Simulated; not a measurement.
GeSe:
```
GeSe
1.0
   11.01630     0.00000     0.00000
    0.00000     3.79190     0.00000
    0.00000     0.00000     4.58800
Ge Se
4 4
Cartesian
  1.38113   0.94797   0.54004
  9.63517   2.84392   4.04796
  4.12702   2.84392   2.83404
  6.88928   0.94797   1.75396
  9.37695   0.94797   2.35072
  1.63936   2.84392   2.23728
  7.14751   2.84392   0.05672
  3.86879   0.94797   4.53128
```

Relaxed with r²SCAN+D4. Special points in fractions of this cell's reciprocal vectors: Γ (0.000, 0.000, 0.000); X (0.500, 0.000, 0.000); S (0.500, 0.500, 0.000); Y (0.000, 0.500, 0.000); Z (0.000, 0.000, 0.500); U (0.500, 0.000, 0.500); R (0.500, 0.500, 0.500); T (0.000, 0.500, 0.500).

List the band energies nearest the valence-band maximum at these points for plane-wave PAW r²SCAN+D4 with spin–orbit coupling.

In eV from the valence-band maximum; about four levels below and three above (degenerate sets whole), none deeper than 8.9 eV; points with the same levels are listed once.

| k | below | above |
|---|---|---|
| Γ | -0.95 -0.95 0.00 0.00 | 1.05 1.05 2.61 2.61 |
| X | -0.45 -0.45 -0.45 -0.45 | 2.36 2.36 2.36 2.36 |
| S | -1.72 -1.72 -1.72 -1.72 | 1.70 1.70 1.70 1.70 |
| Y | -1.35 -1.35 -1.35 -1.35 | 1.33 1.33 1.33 1.33 |
| Z | -0.40 -0.40 -0.40 -0.40 | 1.62 1.62 1.62 1.62 |
| U | -0.46 -0.46 -0.46 -0.46 | 1.66 1.66 1.66 1.66 |
| R | -1.45 -1.45 -1.45 -1.45 | 2.82 2.82 2.82 2.82 |
| T | -1.51 -1.51 -1.51 -1.51 | 3.10 3.10 3.10 3.10 |

Space group Pnma. The cell was relaxed with r²SCAN+D4 under the symmetry of its start; of distortions, only those at the zone centre were tested.

Potentials: the later of the program's two PAW sets.
